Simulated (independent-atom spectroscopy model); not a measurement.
Dy₂Pb₂O₇: ion backscattering

Material: Dy₂Pb₂O₇, density 9.34 g/cm³ (from a DFT-relaxed cell). Calculated for a thin film: kinematic factor at the mean atomic weight, Rutherford cross section in the laboratory frame with L'Ecuyer screening, area = atoms × cross section. Energy loss, isotope splitting and nuclear resonances are left out, resolution is ideal, and atoms about as light as the ion give no peak.

Conditions: 2 MeV ⁴He ions, scattering angle 165°.

```tsv
energy (keV)	assignment	relative intensity	kinematic factor	cross section (b/sr)
732	O	3.0	0.3659	0.0757
1815	Dy	65.0	0.9077	5.76
1854	Pb	100.0	0.9269	8.85
```
